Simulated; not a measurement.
Relaxed-ion elastic tensor of C in space group P6_3/mmc (No. 194; C on 6h) in GPa (Voigt order), the unnamed program at the PBEsol level (PAW); density 2.79 g/cm³, 7.15 Å³ per atom.

```
      1     2     3    4    5    6
-  ----  ----  ----  ---  ---  ---
1   590   209  94.9  0.0  0.0  0.0
2   209   590  94.9  0.0  0.0  0.0
3  94.9  94.9  1050  0.0  0.0  0.0
4   0.0   0.0   0.0  363  0.0  0.0
5   0.0   0.0   0.0  0.0  363  0.0
6   0.0   0.0   0.0  0.0  0.0  190
```

### Question
Is the crystal mechanically stable?

### Answer
Yes: the smallest eigenvalue of C is 190 GPa.

### Question
Work out the Voigt, Reuss and Hill averages.

### Answer
K_V = 337, K_R = 326, K_H = 331; G_V = 305, G_R = 271, G_H = 288 GPa.

### Question
Give Young's modulus, Poisson's ratio, Pugh's ratio and the universal anisotropy index.

### Answer
E = 9KG/(3K + G) = 670 GPa; ν = 0.16; K/G = 1.15 (brittle by the Pugh limit of 1.75); A_U = 5G_V/G_R + K_V/K_R − 6 = 0.67.

### Question
Estimate the sound speeds and the Debye temperature.

### Answer
v_l = √((K + 4G/3)/ρ) = 16000 m/s, v_t = √(G/ρ) = 10200 m/s, mean 11200 m/s; Θ = (h/k)(3n/4πV)^(1/3) v_m = 1730 K.

### Question
Solve the Christoffel equation for the three sound speeds along x, y, z.

### Answer
Eigenvalues of C_ijkl n_j n_l equal ρv². In km/s, slowest first: x 8.27, 11.41, 14.55; y 8.27, 11.41, 14.55; z 11.41, 11.41, 19.42.

### Question
How much does each axis shrink under pressure?

### Answer
Linear compressibilities β_i = Σ_j S_ij (j = 1 to 3): x 1.2, y 1.2, z 0.74 per TPa.

The start of the workflow was typed in or built on a structure type. Its sites differ from those of the usual phase in this space group: another stacking or structure type. The PBEsol relaxation kept the symmetry of its start; phonons on a q-mesh show no instability.

Potentials: the earlier of the program's two PAW sets. The files were generated under PBE; for other functionals the program regenerates the frozen cores, and for LDA and PBEsol the local potential too.
